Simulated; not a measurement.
ZnGa$_{2}$O$_{4}$ (spinel, Fd-3m), the unnamed program at the r²SCAN level (PAW). The conduction-band minimum lies at Γ, with 1 equivalent valley. Second derivatives d²E/dk² of the lowest band at one valley (eV·Å²), along Cartesian directions:

```json
[
 {"direction": "[100]", "d²E/dk²": "29.09"},
 {"direction": "[010]", "d²E/dk²": "29.09"},
 {"direction": "[001]", "d²E/dk²": "29.09"},
 {"direction": "[110]", "d²E/dk²": "29.08"},
 {"direction": "[101]", "d²E/dk²": "29.08"},
 {"direction": "[011]", "d²E/dk²": "29.08"}
]
```

Find the principal effective masses, the density-of-states mass and the conductivity mass.

Off-diagonal terms follow from H_xy = H[110] − (H_xx + H_yy)/2, and m*/mₑ = 7.620 eV·Å² over each eigenvalue: 0.26, 0.26, 0.26. One valley's DOS mass (m₁m₂m₃)^(1/3) = 0.26, conductivity mass 3/(Σ 1/mᵢ) = 0.26 mₑ.

What effective density of states Nc follows at 300 K for parabolic valleys?

Nc = 2.509e19 × 1 × (0.26)^(3/2) ≈ 3.3e18 cm⁻³.

The r²SCAN relaxation kept the symmetry of its start; of distortions, only those at the zone centre were tested. Scalar-relativistic: spin–orbit coupling is off unless named, which matters more the heavier the elements.

Potentials: the later of the program's two PAW sets.

Edges and masses are those of Kohn–Sham bands, whose gap is no quasiparticle gap.
